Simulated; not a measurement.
hypothetical BeS (space group Pnma)

```
CELL_PARAMETERS angstrom
      8.96568     0.00000     0.00000
      0.00000     3.43426     0.00000
      0.00000     0.00000     5.78698
ATOMIC_POSITIONS crystal
  Be 0.73833 0.75000 0.48747
  Be 0.76167 0.25000 0.98747
  Be 0.26167 0.25000 0.51253
  Be 0.23833 0.75000 0.01253
  S  0.30102 0.75000 0.34409
  S  0.19898 0.25000 0.84409
  S  0.69898 0.25000 0.65591
  S  0.80102 0.75000 0.15591
```

The slice is a (100) plane (indices of the conventional cell) through the point (0.762, 0.250, 0.988) (fractional), spanned by u = [010] and v = [001] in vectors of this cell: u (3.43 Å) and v (5.79 Å, at 90° to u). It covers one period; positions are fractions (u, v).

The numbers are results of PBE (plane waves to 420 eV, PAW, scalar-relativistic), not measurements. k mesh 4×10×6. Near the nuclei the fields are pseudised (PAW); where an atom keeps semicore shells as valence, they peak there. BeS was placed on the given prototype; in this space group it isn't among the measured cells at hand, so it is a hypothetical phase, unless it forms under other conditions; the measured ambient cells at hand have space group No. 216. BeS was relaxed with its symmetry unable to fall.

Problem. Predict the map of the electrostatic potential energy of an electron, from the cell's mean on the slice.

Solution. 
```tsv
v \ u	0.00	0.17	0.33	0.50	0.67	0.83
0.90	x	<-4.0	2.6	3.9	2.6	<-4.0
0.80	<-4.0	-1.4	3.4	4.2	3.4	-1.4
0.70	x	<-4.0	1.3	1.6	1.3	<-4.0
0.60	x	<-4.0	<-4.0	x	<-4.0	<-4.0
0.50	0.0	0.2	x	x	x	0.2
0.40	4.1	2.7	<-4.0	x	<-4.0	2.7
0.30	4.2	3.1	-3.9	<-4.0	-3.9	3.1
0.20	1.4	0.3	x	x	x	0.3
0.10	x	<-4.0	x	x	x	<-4.0
0.00	x	x	-1.0	-2.5	-1.0	x
```

Values: electrostatic potential energy of an electron, from the cell's mean, in eV. Points within 0.8 Å of a nucleus are blanked (x), as the pseudised field means little there. Values under -4 eV are set to -4. The zero, the cell's mean, hangs on the PAW cores.
